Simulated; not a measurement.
Computed with an electronic-structure code, DFT PBE, scalar-relativistic, plane waves, PAW. Cutoff 420 eV, Γ-centred meshes of about 0.25 Å⁻¹ or finer for metals and 0.3 Å⁻¹ for insulators (2π included), Gaussian smearing. Collinear spin where magnetic atoms keep a moment.

A search for TiMoSe₄ relaxed 26 candidates briefly (structure types from databases with the species swapped, cells proposed by chemical analogy and random cells on Wyckoff sites, of up to 12 atoms) and refined the best few, then tested the leader with phonons.

Energies over the elements count from the elements' standard structures at the same level, with no fitted energy shifts.

Problem. What is the best cell found for TiMoSe₄?

Solution. Space group P3m1 (No. 156), trigonal, a = 3.407 Å, c = 14.530 Å. Around Ti lie 6 Se at 2.54 Å; Mo is surrounded by 6 Se at 2.56 Å; Se on its first site is surrounded by 3 Ti at 2.54 Å; Se on its second site has 3 Ti at 2.54 Å; Se on its third site is surrounded by 3 Mo at 2.56 Å; 1 more site not described. It came from a cell proposed by chemical analogy (P3m1). The next of the refined candidates lies 53 meV/atom higher. Its energy over the elements is −0.88 eV/atom, and it has no gap on the mesh, with no moments. Its phonons show no imaginary mode at Γ, the only point computed. 1 candidate of the short list didn't finish refining.

```
Ti Mo Se
1.0
     3.40746    0.00000    0.00000
    -1.70373    2.95095    0.00000
     0.00000    0.00000   14.53017
Ti Mo Se
1 1 4
Direct
  0.00000 0.00000 0.00104
  0.33333 0.66667 0.49897
  0.33333 0.66667 0.11157
  0.66667 0.33333 0.89049
  0.00000 0.00000 0.38613
  0.00000 0.00000 0.61181
```

It is the lowest that this search found, not a proven ground state; larger cells weren't tried, and a mixture of other phases may lie lower. No dispersion correction is applied, so the spacing and binding between layers, chains or molecules are poorly described. The reference form of Se is held partly by dispersion forces, which this level lacks. The runs of the search kept here took about 250 CPU minutes on Intel(R) Xeon(R) Processor @ 2.70GHz, a shared host. Some structure types and database cells were kept out of the candidates from the start, so a known form may be missing.
